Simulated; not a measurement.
Simulated powder pattern, Cu Kα, λ = 1.54184 Å (kinematic, ideal powder, no thermal factors, no anomalous dispersion; the 30 strongest lines at most, above 1 %, up to 2θ = 90°):

```csv
2θ (°),I/Imax (%)
30.43,8.4
32.87,12
33.47,57
37.09,100
38.65,78
41.42,80
45.61,37
46.29,83
50.21,40
52.45,8.5
59.81,22
61.29,2.6
61.32,3.2
62.20,9.7
63.11,7.5
65.10,29
65.61,4.8
68.40,8.3
70.16,18
71.48,12
76.33,9.6
76.84,5.0
80.78,10
81.79,17
83.04,4.6
83.45,3.1
85.55,7.5
88.05,13
88.29,8.2
89.03,7.4
```

The pattern belongs to a structure relaxed with DFT-r²SCAN with PAW potentials.

### Question
Which compound is it?
A. SiO2, P4_12_12 (Si on 4a, O on 8b)
B. BaTiO3, P4mm (Ba on 1b, Ti on 1a, O on 2c, O on 1a)
C. Si3N4, Fd-3m (Si on 16c, Si on 8b, N on 32e)
D. TiSi, Pnma (Ti on 4c, Si on 4c)

### Answer
D, TiSi, Pnma (Ti on 4c, Si on 4c)

### Question
Give the lattice parameters.

### Answer
a = 6.506 Å, b = 3.634 Å, c = 4.990 Å.

The first step of the workflow began from a Materials Project structure, measured or hypothetical; the Crystallography Open Database copy checked does not list it. COD files the formula under space group No. 25, so this cell is another polymorph or a model. Whether it is the stable phase at ambient conditions was not checked. The cell was relaxed with r²SCAN under the symmetry of its start; of distortions, only those at the zone centre were tested. The run is not spin-polarised.

Potentials: the earlier of the program's two PAW sets.
